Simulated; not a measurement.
EuGa2:
```
EuGa2
1.0
    4.26607     0.00000     0.00000
   -2.13304     3.69453     0.00000
    0.00000     0.00000     4.52402
Eu Ga
1 2
Direct
  0.00000   0.00000   0.00000
  0.66667   0.33333   0.50000
  0.33333   0.66667   0.50000
```
The run started spin-polarised and ended ferromagnetic.

Relaxed with r²SCAN. Special points in fractions of this cell's reciprocal vectors: Γ (0.000, 0.000, 0.000); M (0.500, 0.000, 0.000); K (0.333, 0.333, 0.000); A (0.000, 0.000, 0.500); L (0.500, 0.000, 0.500); H (0.333, 0.333, 0.500).

Problem. List the band energies nearest the Fermi level at these points for DFT-r²SCAN with PAW potentials.

Solution. In eV from the Fermi level; about four levels below and three above (degenerate sets whole), none deeper than 8.9 eV; points with the same levels are listed once.

| k | below | above |
|---|---|---|
| Γ ↑ | -0.29 -0.29 -0.29 -0.18 -0.18 | 0.18 0.18 1.73 |
| M ↑ | -0.25 -0.23 -0.23 -0.09 | 0.03 3.28 3.35 |
| K ↑ | -0.34 -0.34 -0.24 -0.23 | 0.46 0.46 2.93 2.93 |
| A ↑ | -0.31 -0.29 -0.28 -0.28 | 1.30 1.30 1.76 1.76 |
| L ↑ | -0.28 -0.26 -0.24 -0.20 | 2.59 4.29 5.05 |
| H ↑ | -0.27 -0.26 -0.26 -0.23 | 3.58 4.75 4.75 |
| Γ ↓ | -0.33 -0.01 -0.01 | 0.98 1.48 4.26 4.26 |
| M ↓ | -7.02 -6.04 -0.91 -0.33 | 0.43 2.96 4.35 |
| K ↓ | -6.20 -6.20 -3.38 | 0.65 0.65 3.49 3.49 |
| A ↓ | -8.64 -3.55 | 0.81 0.81 2.32 |
| L ↓ | -5.19 -1.54 -0.71 -0.51 | 2.57 5.42 5.68 |
| H ↓ | -6.34 -6.34 -2.25 -0.31 -0.31 | 4.16 5.22 5.22 |

Space group P6/mmm. The first step of the workflow began from a Materials Project structure, measured or hypothetical; the Crystallography Open Database files this formula in space group No. 191, but the cells were not matched. Whether it is the stable phase at ambient conditions was not checked. Symmetry was held in the r²SCAN relaxation; whether a distortion lowers the energy is not shown. The state shown is ferromagnetic, one of 4 collinear orders compared on coarse meshes. An antiferromagnetic order in a doubled cell, q = (1 1 0)/2, came out marginally lower there (-5454.2231 against -5454.2223 eV/atom), which was taken as a tie, so ferromagnetism is not shown to be the ground state. Caveat: open 4f shells can settle in a state that is not the lowest. Other orbital occupations within this spin state were not tried. No Hubbard U is applied. Scalar-relativistic: spin–orbit coupling is off unless named, which matters more the heavier the elements.

Potentials: the later of the program's two PAW sets.
